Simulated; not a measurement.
Question: Each is relaxed and computed with DFT-r²SCAN with PAW potentials. Which alone has a direct gap?
(A) BaMg2P2, P-3m1 (Ba on 1a, Mg on 2d, P on 2d)
(B) MgSe, rock salt
(C) LiBeSb, P6_3mc (Li on 2a, Be on 2b, Sb on 2b)
(D) MgTe, P6_3mc (Pearson symbol hP12)

Answer: D, MgTe, P6_3mc (Pearson symbol hP12). MgTe: gap 3.12 eV (direct); BaMg2P2: gap 1.48 eV (indirect); MgSe: gap 2.48 eV (indirect); LiBeSb: gap 1.13 eV (indirect). Built on a structure type that need not be the filed one of that space group: MgTe, P6_3mc (Pearson symbol hP12). Standing as an ambient phase not checked: MgTe, P6_3mc (Pearson symbol hP12); BaMg2P2, P-3m1 (Ba on 1a, Mg on 2d, P on 2d); LiBeSb, P6_3mc (Li on 2a, Be on 2b, Sb on 2b). All cells were relaxed under the symmetry of their starts (and spin orders); stability against distortions was not tested throughout. Spin–orbit coupling is left out wherever it is not named.

Potentials: the later of the program's two PAW sets.
